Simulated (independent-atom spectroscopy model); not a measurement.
Calculated for a thin film: kinematic factor at the mean atomic weight, Rutherford cross section in the laboratory frame with L'Ecuyer screening, area = atoms × cross section. Energy loss, isotope splitting and nuclear resonances are left out, resolution is ideal, and atoms about as light as the ion give no peak. Conditions: 0.3 MeV ¹H ions, scattering angle 170°.

Question: Which composition gives this spectrum?

```tsv
energy (keV)	relative intensity
280.2	6.0
290.1	9.4
292.8	100.0
```

In this model the signal per atom, relative to the largest, is 0.180 for the peak at 280.2, 0.565 for the peak at 290.1, 1.00 for the peak at 292.8.

A. HoNiSn
B. Ho₂Ni₂Sn
C. HoNiSn₄
D. Ho₆Ni₂Sn

Answer: D. Assignments: 280.2 Ni, 290.1 Sn, 292.8 Ho. Intensity over signal per atom gives Ni 6.0/0.180 ≈ 33, Sn 9.4/0.565 ≈ 17, Ho 100.0/1.00 ≈ 100, in the ratio 2 : 1 : 6.
